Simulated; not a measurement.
Task: CaGaGeH in space group P3m1 (No. 156; Ca on 1b, Ga on 1a, Ge on 1c, H on 1a) is relaxed with LDA in a plane-wave PAW code. What lattice parameters of the conventional cell result?

Result: a = 4.055 Å, c = 4.566 Å.

Task: Give the free coordinates with the occupied sites.

Result: In one choice of origin and axes:

```csv
atom,site,symmetry,x,y,z
Ca,1b,3m.,0.3333,0.6667,0.9956
Ga,1a,3m.,0.0000,0.0000,0.5624
Ge,1c,3m.,0.6667,0.3333,0.4219
H,1a,3m.,0.0000,0.0000,0.9389
```

Task: Is it a metal or does it have a gap at this level?

Result: A gap of 0.22 eV, indirect.

The workflow started from a Materials Project entry (that database holds measured and hypothetical structures alike); the Crystallography Open Database files this formula in space group No. 156, but the cells were not matched. Its standing as an ambient phase is unchecked. The cell was relaxed with LDA under the symmetry of its start; of distortions, only those at the zone centre were tested. Scalar-relativistic: spin–orbit coupling is off unless named, which matters more the heavier the elements.

Potentials: the later of the program's two PAW sets.
